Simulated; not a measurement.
According to PBEsol (plane waves, PAW), InMo2C in the hexagonal phase (P6_3/mmc; In on 2d, Mo on 4f, C on 2a) relaxes to a = 3.091 Å, c = 13.874 Å. In has 12 nearest neighbours from 2.95 Å (anticuboctahedral); C has 6 nearest neighbours from 2.11 Å (octahedral). Against the elements it lies at -0.064 eV/atom, with no fitted shifts.

Electronic character: metallic (no gap).

The relaxed-ion elastic constants in GPa are C11 = 293, C12 = 103, C13 = 141, C33 = 316, C44 = 94.8. The elastic constants imply a Debye temperature near 429 K.

The start of the workflow was typed in or built on a structure type; neither database checked (COD, Materials Project) lists it. Whether it is the stable phase at ambient conditions was not checked. The cell was relaxed with PBEsol under the symmetry of its start; its stability against distortions is not shown here. No spin polarisation was allowed. As this level gives no gap, shear constants depend on the k-mesh and smearing (Fermi–Dirac, 0.1 eV here). The references are the lowest solids computed at this level, not always the standard phases. Spin–orbit coupling is left out wherever it is not named.

Potentials: the earlier of the program's two PAW sets. The files were generated under PBE; for other functionals the program regenerates the frozen cores, and for LDA and PBEsol the local potential too.
